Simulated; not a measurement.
CdGeO3 in space group R-3 (No. 148; Cd on 6c, Ge on 6c, O on 18f), DFT-PBE with PAW potentials. The conduction-band minimum lies at Γ, with 1 equivalent valley. Second derivatives d²E/dk² of the lowest band at one valley (eV·Å²), along Cartesian directions:

| direction | d²E/dk² |
|---|---|
| [100] | 41.56 |
| [010] | 41.56 |
| [001] | 45.04 |
| [110] | 41.56 |
| [101] | 43.30 |
| [011] | 43.31 |

Find the principal effective masses, the density-of-states mass and the conductivity mass.

Off-diagonal terms follow from H_xy = H[110] − (H_xx + H_yy)/2, and m*/mₑ = 7.620 eV·Å² over each eigenvalue: 0.17, 0.18, 0.18. One valley's DOS mass (m₁m₂m₃)^(1/3) = 0.18, conductivity mass 3/(Σ 1/mᵢ) = 0.18 mₑ.

What effective density of states Nc follows at 300 K for parabolic valleys?

Nc = 2.509e19 × 1 × (0.18)^(3/2) ≈ 1.9e18 cm⁻³.

The workflow started from a Materials Project entry (that database holds measured and hypothetical structures alike); the Crystallography Open Database copy checked does not list it. COD files the formula under space group No. 15, so this cell is another polymorph or a model. Its standing as an ambient phase is unchecked. The cell was relaxed with PBE under the symmetry of its start; its stability against distortions is not shown here. Spin–orbit coupling is left out wherever it is not named.

Potentials: the later of the program's two PAW sets.

Edges and masses are those of Kohn–Sham bands, whose gap is no quasiparticle gap.
